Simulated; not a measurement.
Crystals of one structure type (rock salt), relaxed and computed with plane-wave PAW LDA.

| crystal | a (Å) | gap (eV) | highest Γ mode, no LO–TO term (cm⁻¹) | ΔH_f (eV/atom) | B₀ by P(V) fit (GPa) |
|---|---|---|---|---|---|
| AlN | 4.010 | 4.71 | 478 | -1.57 | 276 |
| VN | 4.043 | none | 411 | -1.34 | 366 |
| GaN | 4.181 | 0.59 | 257 | -0.29 | 249 |
| MoN | 4.268 | none | 217 | -0.38 | 378 |
| HfN | [?] | [?] | [?] | [?] | [?] |
| TaN | 4.348 | none | 424 | -1.23 | 376 |

Task: What belongs in the gaps?

Result: 
- HfN, a (Å): 4.468
- HfN, gap (eV): none
- HfN, highest Γ mode, no LO–TO term (cm⁻¹): 515
- HfN, ΔH_f (eV/atom): -2.07
- HfN, B₀ by P(V) fit (GPa): 301

Not the usual ambient phase: AlN, rock salt; GaN, rock salt. Standing as an ambient phase not checked: MoN, rock salt. Unstable at this level: MoN, rock salt. All cells were relaxed under the symmetry of their starts (and spin orders); stability against distortions was not tested throughout. Rows with no word on spin ran without spin polarisation. Scalar-relativistic: spin–orbit coupling is off unless named, which matters more the heavier the elements.

Potentials: the earlier of the program's two PAW sets. The files were generated under PBE; for other functionals the program regenerates the frozen cores, and for LDA and PBEsol the local potential too.

Formation energies count from the lowest solids of the elements computed at the same level, not from gases.
